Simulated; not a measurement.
WC:
Space group Fm-3m (No. 225); a = b = c = 4.3230 Å, α = β = γ = 90.00°

| atom | site | symmetry | x | y | z |
|---|---|---|---|---|---|
| W | 4a | m-3m | 0.0000 | 0.0000 | 0.0000 |
| C | 4b | m-3m | 0.5000 | 0.5000 | 0.5000 |
(The calculation used a cell of 2 atoms; values per cell refer to that cell.)

Relaxed with LDA.

Which orbitals make up the states near the Fermi level in plane-wave PAW LDA?

Within 0.5 eV of the Fermi level: W 5d 76 %, C 2p 18 %. Projections are on Löwdin-orthogonalised atomic valence shells; empty p or d shells of many metals are not among them.

Tabulate the density of states.

States/eV per cell of 2 atoms, in 0.25 eV bins, energy from the Fermi level.

| E (eV) | total | W 5d | C 2p | C 2s |
|---|---|---|---|---|
| -7.85 | 0.75 | 0.29 | 0.34 | 0.03 |
| -7.60 | 0.81 | 0.31 | 0.38 | 0.03 |
| -7.35 | 0.75 | 0.28 | 0.36 | 0.02 |
| -7.10 | 0.57 | 0.22 | 0.28 | 0.02 |
| -6.85 | 0.67 | 0.30 | 0.31 | 0.02 |
| -6.60 | 1.33 | 0.66 | 0.60 | 0.03 |
| -6.35 | 2.70 | 1.33 | 1.23 | 0.06 |
| -6.10 | 4.42 | 2.26 | 1.95 | 0.05 |
| -5.85 | 2.51 | 1.27 | 1.14 | 0.02 |
| -5.60 | 1.44 | 0.77 | 0.62 | 0.01 |
| -5.35 | 1.02 | 0.56 | 0.44 | 0.01 |
| -5.10 | 0.81 | 0.43 | 0.35 | 0.01 |
| -4.85 | 0.66 | 0.35 | 0.30 | 0.01 |
| -4.60 | 0.56 | 0.28 | 0.25 | 0.01 |
| -4.35 | 0.47 | 0.24 | 0.22 | 0.01 |
| -4.10 | 0.40 | 0.20 | 0.19 | 0.00 |
| -3.85 | 0.35 | 0.17 | 0.17 | 0.00 |
| -3.60 | 0.28 | 0.13 | 0.14 | 0.00 |
| -3.35 | 0.25 | 0.12 | 0.12 | 0.00 |
| -3.10 | 0.29 | 0.15 | 0.13 | 0.00 |
| -2.85 | 0.35 | 0.19 | 0.15 | 0.00 |
| -2.60 | 0.52 | 0.27 | 0.22 | 0.01 |
| -2.35 | 0.60 | 0.32 | 0.25 | 0.01 |
| -2.10 | 0.58 | 0.35 | 0.21 | 0.01 |
| -1.85 | 0.60 | 0.38 | 0.19 | 0.01 |
| -1.60 | 0.64 | 0.43 | 0.18 | 0.01 |
| -1.35 | 0.66 | 0.47 | 0.16 | 0.01 |
| -1.10 | 0.68 | 0.50 | 0.15 | 0.01 |
| -0.85 | 0.72 | 0.54 | 0.15 | 0.01 |
| -0.60 | 0.77 | 0.58 | 0.15 | 0.01 |
| -0.35 | 0.84 | 0.63 | 0.16 | 0.02 |
| -0.10 | 0.96 | 0.72 | 0.18 | 0.02 |
| 0.15 | 1.05 | 0.80 | 0.19 | 0.02 |
| 0.40 | 0.94 | 0.73 | 0.15 | 0.02 |
| 0.65 | 1.31 | 1.02 | 0.22 | 0.03 |
| 0.90 | 1.60 | 1.30 | 0.22 | 0.03 |
| 1.15 | 1.74 | 1.44 | 0.23 | 0.03 |
| 1.40 | 1.54 | 1.25 | 0.22 | 0.03 |
| 1.65 | 1.29 | 1.02 | 0.22 | 0.02 |
| 1.90 | 1.41 | 0.99 | 0.33 | 0.02 |
| 2.15 | 1.87 | 1.23 | 0.49 | 0.03 |
| 2.40 | 2.98 | 2.30 | 0.54 | 0.02 |
| 2.65 | 1.60 | 1.20 | 0.35 | 0.02 |
| 2.90 | 0.51 | 0.30 | 0.16 | 0.02 |
| 3.15 | 0.50 | 0.28 | 0.15 | 0.03 |
| 3.40 | 0.50 | 0.27 | 0.15 | 0.04 |
| 3.65 | 0.53 | 0.28 | 0.15 | 0.04 |
| 3.90 | 0.55 | 0.28 | 0.16 | 0.05 |
| 4.15 | 0.54 | 0.27 | 0.15 | 0.05 |
| 4.40 | 0.54 | 0.26 | 0.15 | 0.05 |
| 4.65 | 0.52 | 0.24 | 0.15 | 0.06 |

The first step of the workflow began from a Materials Project structure, measured or hypothetical; the Crystallography Open Database copy checked does not list it. It is not the phase usual at ambient conditions (space group No. 187). Symmetry was held in the LDA relaxation; its stability against distortions is not shown here. The run is not spin-polarised. Its formation energy is positive at this level, so the cell may be metastable or incomplete. Scalar-relativistic: spin–orbit coupling is off unless named, which matters more the heavier the elements.

Potentials: the earlier of the program's two PAW sets. The files were generated under PBE; for other functionals the program regenerates the frozen cores, and for LDA and PBEsol the local potential too.
